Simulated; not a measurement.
**AcTl (NaTl-type structure)**

The computed numbers are results of PBE, scalar-relativistic (no spin polarisation) in a plane-wave PAW code at 600 eV, 8×8×8 k-mesh, Gaussian smearing of 0.05 eV. The datasets are the program's generated set soft_2.

```cif
data_structure
_symmetry_space_group_name_H-M 'P 1'
_symmetry_Int_Tables_number 1
_cell_length_a 5.8992
_cell_length_b 5.8992
_cell_length_c 5.8992
_cell_angle_alpha 60.000
_cell_angle_beta 60.000
_cell_angle_gamma 60.000
_cell_volume 145.16
loop_
_atom_site_label
_atom_site_type_symbol
_atom_site_fract_x
_atom_site_fract_y
_atom_site_fract_z
_atom_site_occupancy
Ac1 Ac 0.75000 0.75000 0.75000 1
Ac2 Ac 0.50000 0.50000 0.50000 1
Tl1 Tl 0.00000 0.00000 0.00000 1
Tl2 Tl 0.25000 0.25000 0.25000 1
```

The structure was built from a prototype; whether the compound forms in it isn't claimed.

The cell above was scaled in volume, its shape and atoms being fixed by the lattice's symmetry. Energies are counted from the cell above.

The cell is relaxed to zero pressure at this level.

| V (Å³/atom) | ΔE (meV/atom) | P (GPa) |
| --- | --- | --- |
| 34.29 | 9.8 | 1.7 |
| 34.84 | 5.1 | 1.2 |
| 35.57 | 1.2 | 0.6 |
| 36.29 | 0.0 | 0.0 |
| 37.02 | 1.1 | -0.5 |
| 37.74 | ? | ? |
| 38.83 | 12.5 | -1.5 |
| 39.92 | 24.7 | -2.1 |

Task: Fill in the withheld row.

Result: ΔE (meV/atom): 4.3, P (GPa): -0.9.

Task: What do the points give for the equilibrium volume, the bulk modulus and its pressure derivative (third-order Birch–Murnaghan)?

Result: V0 = 36.31 Å³/atom, B0 = 26 GPa, B0′ isn't fixed: the energies give 3.8, and a fit of the pressures differs by over 0.35.

B0·V0 = 25.6 GPa × 36.31 Å³ = 5.81 eV/atom sets the scale: near the minimum ΔE ≈ ½ B0 V0 x², with x = V/V0 − 1, and a pressure of 0.26 GPa squeezes the volume by about 1 %. At the ends of the curve: x = −5.5 % predicts 8.9 meV/atom and the run gives 9.8; x = +9.9 % predicts 28.7 meV/atom and the run gives 24.7. Compression costs more and expansion less than the parabola says, since the crystal stiffens as it shrinks; B0′ measures that.

No spin–orbit coupling, a notable omission for heavy elements. The run is a metal.

Run times: 8 of the runs behind this (PBE single point; inputs of 4 atoms) needed 29 s to 1.9 min of wall time each (median 36 s), on 2 threads (processor not recorded). The program was a development build.
